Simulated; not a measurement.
Sr$_{3}$Ta$_{2}$ZnO$_{9}$ in space group P-3m1 (No. 164; Pearson symbol hP15) under volume change, the unnamed program at the LDA level (PAW), shape and atoms relaxed at each volume.

| V (Å³/atom) | E − E(relaxed) (meV/atom) | P (GPa) | gap on the k-mesh (eV) |
|---|---|---|---|
| 11.318 | ? | ? | ? |
| 11.692 | 27.5 | 12.53 | 2.91 |
| 12.065 | 6.5 | 5.73 | 3.05 |
| 12.438 | 0.0 | 0.00 | 3.18 |
| 12.811 | ? | ? | ? |
| 13.184 | 21.9 | -8.88 | 3.37 |
| 13.557 | 46.6 | -12.26 | 3.34 |

Q: Complete the blanks.

A: 
- 12.811, E − E(relaxed) (meV/atom): 5.7
- 12.811, P (GPa): -4.82
- 12.811, gap on the k-mesh (eV): 3.28
- 11.318, E − E(relaxed) (meV/atom): 65.8
- 11.318, P (GPa): 20.59
- 11.318, gap on the k-mesh (eV): 2.75

Q: What does a third-order Birch–Murnaghan fit give for V₀, B₀ and B′?

A: V₀ = 12.44 Å³/atom, B₀ = 175 GPa, B′ = 4.7.

The workflow started from a Materials Project entry (that database holds measured and hypothetical structures alike); the Crystallography Open Database copy checked does not list it. With Ta and Zn taken as one species the cell has the higher symmetry Pm-3m, so it may be an ordered model of a mixed-site phase. Whether it is the stable phase at ambient conditions was not checked. The cell was relaxed with LDA under the symmetry of its start. At this level the phase is dynamically unstable (imaginary phonons). The run is not spin-polarised. Scalar-relativistic: spin–orbit coupling is off unless named, which matters more the heavier the elements.

Potentials: the later of the program's two PAW sets.
